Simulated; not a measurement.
Sr$_{3}$SbN (anti-perovskite, space group No. 221) under volume change, DFT-LDA with PAW potentials, scaled uniformly.

```json
[
 {"V (Å³/atom)": "23.740", "E − E(relaxed) (meV/atom)": "42.5", "P (GPa)": "6.30", "gap on the k-mesh (eV)": "0.00"},
 {"V (Å³/atom)": "24.523", "E − E(relaxed) (meV/atom)": "[?]", "P (GPa)": "[?]", "gap on the k-mesh (eV)": "[?]"},
 {"V (Å³/atom)": "25.305", "E − E(relaxed) (meV/atom)": "4.3", "P (GPa)": "1.79", "gap on the k-mesh (eV)": "0.03"},
 {"V (Å³/atom)": "26.088", "E − E(relaxed) (meV/atom)": "0.0", "P (GPa)": "0.00", "gap on the k-mesh (eV)": "0.10"},
 {"V (Å³/atom)": "26.871", "E − E(relaxed) (meV/atom)": "3.9", "P (GPa)": "-1.54", "gap on the k-mesh (eV)": "0.17"},
 {"V (Å³/atom)": "27.653", "E − E(relaxed) (meV/atom)": "14.7", "P (GPa)": "-2.85", "gap on the k-mesh (eV)": "0.22"},
 {"V (Å³/atom)": "28.436", "E − E(relaxed) (meV/atom)": "[?]", "P (GPa)": "[?]", "gap on the k-mesh (eV)": "[?]"}
]
```

Problem. Fill in the missing entries.

Solution. 
- 24.523, E − E(relaxed) (meV/atom): 17.9
- 24.523, P (GPa): 3.84
- 24.523, gap on the k-mesh (eV): 0.00
- 28.436, E − E(relaxed) (meV/atom): 31.4
- 28.436, P (GPa): -3.97
- 28.436, gap on the k-mesh (eV): 0.28

Problem. What does a third-order Birch–Murnaghan fit give for V₀, B₀ and B′?

Solution. V₀ = 26.08 Å³/atom, B₀ = 55.0 GPa, B′ = 4.1.

Space group Pm-3m (anti-perovskite). The first step of the workflow began from a Materials Project structure, measured or hypothetical; the Crystallography Open Database copy checked does not list it. Its standing as an ambient phase is unchecked. Symmetry was held in the LDA relaxation; of distortions, only those at the zone centre were tested. Scalar-relativistic: spin–orbit coupling is off unless named, which matters more the heavier the elements.

Potentials: the later of the program's two PAW sets.
